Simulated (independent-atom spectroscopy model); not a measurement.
**Ion backscattering of K₂AgAuBr₆**

Material: K₂AgAuBr₆, density 4.507 g/cm³ (from a DFT-relaxed cell). Simulated ion backscattering from a thin film (Rutherford cross sections with L'Ecuyer screening, mean atomic weights, no energy loss or resonances); ideal resolution, and atoms about as light as the ion give no peak.

Input settings:

```yaml
task: "rbs"
elements: ["K", "Ag", "Au", "Br"]
counts: [2, 1, 1, 6]
density: 4.507   # g/cm^3
ion: "He"
ion_energy: 2.0   # MeV
scattering_angle: 160   # deg
```

Conditions: 2 MeV ⁴He ions, scattering angle 160°.

```
energy (keV)  assignment  relative intensity  kinematic factor  cross section (b/sr)
        1343           K                 9.7            0.6713                 0.486
        1646          Br               100.0            0.8232                  1.67
        1732          Ag                30.0            0.8659                  3.01
        1848          Au                84.3            0.9242                  8.45
```

Question: How do the shares of the listed intensity compare with the atomic fractions?

Answer: Br: 44.6 % of the intensity, 60.0 % of the atoms; Au: 37.6 % of the intensity, 10.0 % of the atoms; Ag: 13.4 % of the intensity, 10.0 % of the atoms; K: 4.3 % of the intensity, 20.0 % of the atoms. The Rutherford cross section grows roughly as Z².
